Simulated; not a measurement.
Cr2HgO4 (spinel, Fd-3m), the unnamed program at the PBEsol level (PAW), all energies at zero smearing, with the estimated change up to a 700 eV cutoff added, with one set of potentials and settings (totals compare only within such a set). Cell of 14 atoms (4 Cr, 2 Hg, 8 O): -45220.105 eV.

| element | reference phase | E (eV/atom) |
|---|---|---|
| Cr | Im-3m, 1 atoms in the cell | -3349.1978 |
| Hg | R-3m, 1 atoms in the cell | -13668.0149 |
| O | C2/m, 4 atoms in the cell, spin-polarised | -558.3554 |

Formation energy per atom, worked out: (-45220.105 − 4×(-3349.1978) − 2×(-13668.0149) − 8×(-558.3554))/14 = -1.460 eV/atom (-141 kJ per mol of atoms), at 0 K, without zero-point energy or fitted corrections.

The workflow started from a Materials Project entry (that database holds measured and hypothetical structures alike); the Crystallography Open Database files this formula in space group No. 227, but the cells were not matched. Its standing as an ambient phase is unchecked. The PBEsol relaxation kept the symmetry of its start; its stability against distortions is not shown here. Spin order of the final state: ferromagnetic, chosen from 2 collinear starts compared on coarse meshes (ties went to the first, and starts can fall back to one state), not a proven ground state. No Hubbard U is applied. The references are the lowest solids computed at this level, not always the standard phases (solids in place of the gases). Spin–orbit coupling is left out wherever it is not named.

Potentials: the later of the program's two PAW sets.
